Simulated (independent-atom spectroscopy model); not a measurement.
Simulated: angle-resolved photoelectron peak ratio of a uniform film on a substrate, with effective attenuation lengths from TPP-2M inelastic mean free paths (nominal band gaps) corrected for elastic scattering by the single-scattering albedo, Dirac-Hartree-Slater cross sections, magic-angle geometry in the dipole approximation. Angles are from the surface normal. Film WO₃ (6.38 g/cm³) on GaN (6.15 g/cm³), photon energy 1486.7 eV, peaks W 4d5/2 (film) and Ga 2p3/2 (substrate).

Attenuation lengths: 1.86 nm for the film peak in the film, 0.768 nm for the substrate peak in the film and 0.707 nm in the substrate.

**Question.** The model is R = R∞·[1 − exp(−d/(L_f cos θ))]/exp(−d/(L_s cos θ)), with L_f and L_s the lengths of the film and substrate peaks in the film, and R∞ = 0.4467 the ratio of the two bulk signals. How thick is the film?

| emission angle (°) | film/substrate ratio |
| --- | --- |
| 0 | 0.473 |
| 10 | 0.487 |
| 20 | 0.533 |
| 30 | 0.626 |
| 40 | 0.807 |
| 45 | 0.963 |
| 50 | 1.20 |
| 55 | 1.59 |

**Answer.** d = 0.83 nm. At normal emission 1 − exp(−d/L_f) = 0.359 and exp(−d/L_s) = 0.339, which gives R ≈ 0.473.
